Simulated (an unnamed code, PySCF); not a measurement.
A molecule has these computed properties:

* **orbital gap (B3LYP/def2-TZVPD, PySCF; gas phase, geometry B3LYP-D3(BJ)/def2-TZVP)**: 5.97 eV
* **highest occupied level (PBE/def2-TZVPD, PySCF; gas phase, geometry B3LYP-D3(BJ)/def2-TZVP)**: -7.60 eV
* **orbital gap (PBE/def2-TZVPD, PySCF; gas phase, geometry PBE-D3(BJ)/def2-TZVP)**: 4.37 eV
* **mean static polarisability (B3LYP/def2-TZVPD, PySCF; gas phase, geometry B3LYP-D3(BJ)/def2-TZVP)**: 59.8 bohr³
* **mean static polarisability (PBE/def2-TZVPD, PySCF; gas phase, geometry B3LYP-D3(BJ)/def2-TZVP)**: 61.9 bohr³
* **atomisation energy De (RI-MP2/CBS(def2-TZVPPD,def2-QZVPPD)+[CCSD(T)-MP2]/def2-TZVPPD, the unnamed code; geometry B3LYP-D3(BJ)/def2-TZVP (unnamed code). Frozen core, no spin-orbit coupling)**: 564.9 kJ/mol
* **atomisation energy (CCSD(T)/CBS(def2-TZVPP,def2-QZVPP) + [CCSDT(Q) - CCSD(T)]/def2-SVP, the unnamed code; electronic, to ground-state atoms. No spin-orbit coupling)**: 137.3 kcal/mol
* **highest occupied level (B3LYP/def2-TZVPD, PySCF; gas phase, geometry B3LYP-D3(BJ)/def2-TZVP)**: -8.69 eV
* **dipole moment (PBE/def2-TZVPD, PySCF; gas phase, geometry B3LYP-D3(BJ)/def2-TZVP)**: 0.00 D

Task: To which candidate do these values belong?
A) CdCl2 (SMILES [Cl][Cd][Cl])
B) CH4Cd (SMILES [CH3][CdH])
C) C2H6Cd (SMILES [CH3][Cd][CH3])
D) Cl3Sn (SMILES [Cl][Sn]([Cl])[Cl], multiplicity 2)

Result: A, CdCl2 (SMILES [Cl][Cd][Cl]). The others differ: CH4Cd (SMILES [CH3][CdH]) has dipole moment 0.48 D (PBE/def2-TZVPD, PySCF) and highest occupied level -6.15 eV (PBE/def2-TZVPD, PySCF); Cl3Sn (SMILES [Cl][Sn]([Cl])[Cl], multiplicity 2) has dipole moment 1.94 D (PBE/def2-TZVPD, PySCF; gas phase, geometry PBE0-D3(BJ)/def2-SVP) and mean static polarisability 92.0 bohr³ (PBE/def2-TZVPD, PySCF; gas phase, geometry PBE0-D3(BJ)/def2-SVP); C2H6Cd (SMILES [CH3][Cd][CH3]) has highest occupied level -5.79 eV (PBE/def2-TZVPD, PySCF; gas phase, geometry B3LYP-D3(BJ)/def2-SVP) and orbital gap 5.01 eV (PBE/def2-TZVPD, PySCF; gas phase, geometry B3LYP-D3(BJ)/def2-SVP).
